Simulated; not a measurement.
A starting guess for Bi2Se3:

```yaml
crystal:
  lattice:
    - [2.04314, 1.17961, 9.48444]
    - [-2.04314, 1.17961, 9.48444]
    - [0.00000, -2.35921, 9.48444]
  atoms:
    - { symbol: Bi, position: [0.39900, 0.39900, 0.39900] }
    - { symbol: Bi, position: [0.60100, 0.60100, 0.60100] }
    - { symbol: Se, position: [0.00000, 0.00000, 0.00000] }
    - { symbol: Se, position: [0.20800, 0.20800, 0.20800] }
    - { symbol: Se, position: [0.79200, 0.79200, 0.79200] }
```

### Question
What pressure and largest force component does r²SCAN+D4 in a plane-wave PAW code find here?

### Answer
1.0 GPa and 1.11 eV/Å.

### Question
Cell and atoms are relaxed under the start's symmetry. What changes?

### Answer
The volume grows by 6.7 % and the energy changes by -41 meV/atom; space group R-3m. Structure at the end of this first relaxation, on a coarse k-mesh:
```yaml
crystal:
  lattice:
    - [2.07439, 1.19765, 9.81649]
    - [-2.07439, 1.19765, 9.81649]
    - [0.00000, -2.39530, 9.81649]
  atoms:
    - { symbol: Bi, position: [0.39901, 0.39901, 0.39901] }
    - { symbol: Bi, position: [0.60099, 0.60099, 0.60099] }
    - { symbol: Se, position: [0.00000, 0.00000, 0.00000] }
    - { symbol: Se, position: [0.21500, 0.21500, 0.21500] }
    - { symbol: Se, position: [0.78500, 0.78500, 0.78500] }
```

Symmetry was held in the r²SCAN+D4 relaxation. Spin–orbit coupling is left out wherever it is not named.

Potentials: the later of the program's two PAW sets.
